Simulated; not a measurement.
SiO$_{2}$:
```xyz
12
Lattice="4.0814 0.0000 0.0000 0.0000 5.0406 0.0000 0.0000 0.0000 4.4956" Properties=species:S:1:pos:R:3 pbc="T T T"
Si     2.0407     1.7538     3.3717
Si     2.0407     3.2868     1.1239
Si     0.0000     0.7665     1.1239
Si     0.0000     4.2740     3.3717
O      1.0954     3.1108     2.6082
O      2.9860     1.9297     1.8875
O      0.9453     4.4500     0.3604
O      3.1362     0.5905     4.1353
O      3.1362     4.4500     1.8875
O      0.9453     0.5905     2.6082
O      2.9860     3.1108     4.1353
O      1.0954     1.9297     0.3604
```

x, y and z are the axes in which the lattice vectors are written.

Q: Give the high-frequency dielectric tensor and the Born effective charge tensors of the independent atoms from DFPT, plane-wave PAW PBEsol.

A: 
ε∞:
```
3.48  0.00  0.00
0.00  3.57  0.00
0.00  0.00  3.61
```
Z* of atom 1 (Si), rows: field, columns: displacement, in e:
```
3.83  0.00  0.15
0.00  3.99  0.00
0.08  0.00  4.05
```
Z* of atom 5 (O), rows: field, columns: displacement, in e:
```
-1.91   0.49   0.36
 0.52  -1.99  -0.02
 0.28   0.08  -2.02
```

Space group Pbcn. The first step of the workflow began from a Materials Project structure, measured or hypothetical; the Crystallography Open Database copy checked does not list it. It is not the phase usual at ambient conditions (space group No. 92, 152, 154). The cell was relaxed with PBEsol under the symmetry of its start; its stability against distortions is not shown here.

Potentials: the earlier of the program's two PAW sets. The files were generated under PBE; for other functionals the program regenerates the frozen cores, and for LDA and PBEsol the local potential too.
